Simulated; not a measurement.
**HgS (cinnabar type, space group P3_221): scan of one atom of the cell**

Relaxed HgS (cinnabar type, space group P3_221):

```
HgS
1.0
    4.46492     0.00000     0.00000
   -2.23246     3.86673     0.00000
    0.00000     0.00000     9.75823
Hg S
3 3
Direct
  0.76921   0.00000   0.66667
  0.00000   0.76921   0.33333
  0.23079   0.23079   0.00000
  0.44688   0.00000   0.16667
  0.00000   0.44688   0.83333
  0.55312   0.55312   0.50000
```

Scan: atom 3 (Hg, nearest neighbour S at 2.373 Å; its periodic images, 4.5 Å or more away, move with it) is displaced along Cartesian [111], direction (0.577, 0.577, 0.577) in Cartesian axes, by s. The other atoms stay.

All values below come from PBE (plane waves to 420 eV, PAW, scalar-relativistic). k mesh 7×7×3 (Γ-centred), Fermi-Dirac smearing 0.05 eV. Energies are smeared free energies. Compression counts positive. F∥ is the force on the atom along that direction. F⊥ is the part of the force across the line. HgS was relaxed with its symmetry unable to fall. Spin-orbit coupling is left out, though Hg is heavy. The relaxed volume of HgS is well above the measured one; the method has no dispersion term. The zero of ΔE is the undisplaced structure.

```
s (Å)   ΔE (eV/cell)  |F⊥| (eV/Å)  P (GPa)  F∥ (eV/Å)
------  ------------  -----------  -------  ---------
-0.710         1.636        6.907     3.23      3.961
-0.568         1.099        5.304     2.22      3.555
-0.426         0.639        3.794     1.34      2.884
-0.284         0.290        2.418     0.65      2.014
-0.142         0.073        1.168     0.19      1.026
0.000          0.000        0.000     0.00      0.000
0.142          0.071        1.148     0.07     -0.983
0.284          0.274        2.335     0.40     -1.848
0.426          0.587        3.594     0.92     -2.523
0.568          0.978        4.920     1.59     -2.948
0.710          1.410        6.258     2.32     -3.085
```

Key numbers:

```
Item                                                                                                                                                  Result
--------------------------------------------------------  --------------------------------------------------------------------------------------------------
Energy at s = 0.710 Å                                                                                                                          1410 meV/cell
Force along the line at s = -0.710 Å                                                                                                               3.96 eV/Å
Symmetry of the curve                                                                                    not even: the negative side lies higher at ±0.710 Å
Shape of the curve                                                                            a single well with its minimum at or next to zero displacement
Force constant k = d²E/ds² at s = 0 (finite differences)                                                                                          7.17 eV/Å²
Harmonic estimate at the end of the scan                  ½ks² = 1806 meV/cell against the computed 1410 meV/cell, so the well is softer than harmonic there
```

(A displaced cell: forces are minus the slopes of the energy, force constants its curvatures, and phonons follow from these.)
